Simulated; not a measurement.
The calculation used DFT PBE, scalar-relativistic, plane waves, PAW. Settings: cutoff 420 eV, Γ-centred meshes spaced at most about 0.3 Å⁻¹, and about 0.25 Å⁻¹ or finer for metals (2π included), Gaussian smearing. No spin polarisation.

Temperature and zero-point effects are left out.

Two relaxed structures of Te3As4:

A.

```yaml
crystal:
  lattice:
    - [5.81260, 0.00000, 0.00000]
    - [0.00000, 5.81260, 0.00000]
    - [0.00000, 0.00000, 5.81260]
  atoms:
    - { symbol: Te, position: [0.00000, 0.00000, 0.50000] }
    - { symbol: Te, position: [0.50000, 0.00000, 0.00000] }
    - { symbol: Te, position: [0.00000, 0.50000, 0.00000] }
    - { symbol: As, position: [0.33166, 0.66834, 0.33166] }
    - { symbol: As, position: [0.66834, 0.33166, 0.33166] }
    - { symbol: As, position: [0.33166, 0.33166, 0.66834] }
    - { symbol: As, position: [0.66834, 0.66834, 0.66834] }
```

B.

```yaml
crystal:
  lattice:
    - [-3.52902, 3.52902, 3.52902]
    - [3.52902, -3.52902, 3.52902]
    - [3.52902, 3.52902, -3.52902]
  atoms:
    - { symbol: Te, position: [0.00000, 0.50000, 0.50000] }
    - { symbol: Te, position: [0.50000, 0.00000, 0.50000] }
    - { symbol: Te, position: [0.50000, 0.50000, 0.00000] }
    - { symbol: As, position: [0.50000, 0.50000, 0.50000] }
    - { symbol: As, position: [0.00000, 0.00000, 0.50000] }
    - { symbol: As, position: [0.00000, 0.50000, 0.00000] }
    - { symbol: As, position: [0.50000, 0.00000, 0.00000] }
```

Question: Which would you expect to be lower, and how large is the difference?

Answer: A is lower, by 236 meV/atom. A has space group P-43m (No. 215), 28.1 Å³/atom and no gap on its mesh; B has space group Im-3m (No. 229), 25.1 Å³/atom and no gap. Counting all near atoms (for each partner element, those within 1.25 times its shortest distance or 1.15 times the sum of covalent radii, where it is the nearest in units of that sum or under 1.3; the shortest distance is added where it is long for a bond), A has Te 4, As 6 and B has Te 12 from 3.1 Å, As 6 from 3.1 Å. The lower one is the more open, so pressure narrows the difference. Even the lower one lies +0.24 eV/atom against the reference forms of the elements (uncorrected), so neither is stable at this level. Both come from invented guesses.

These runs have no spin–orbit coupling, which can matter for Te. Cells relaxed within their symmetry can be saddle points.
